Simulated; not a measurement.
MoN (rock salt), relaxed with PBE (plane waves, PAW): a = b = c = 4.335 Å, α = β = γ = 90.00°.

- ΔH_f (eV/atom) = 0.00
- B₀ by P(V) fit (GPa) = 327

**Question.** The same phase is relaxed and computed with PBEsol in the same code. What are the cell and these values now?

**Answer.** a = 4.2922 Å, b = 4.2922 Å, c = 4.2922 Å, α = 90.00°, β = 90.00°, γ = 90.00°.

ΔH_f (eV/atom): -0.20
B₀ by P(V) fit (GPa): 359

Built on a structure type that need not be the filed one of that space group: MoN, rock salt. Standing as an ambient phase not checked: MoN, rock salt. Began spin-polarised and lost the moments: MoN, rock salt with PBE; MoN, rock salt with PBEsol. Unstable at this level: MoN, rock salt with PBEsol. All cells were relaxed under the symmetry of their starts (and spin orders); stability against distortions was not tested throughout. Spin–orbit coupling is left out wherever it is not named.

Potentials: the later of the program's two PAW sets.

The program is a plane-wave DFT code.

Formation energies count from the lowest solids of the elements computed at the same level, not from gases.
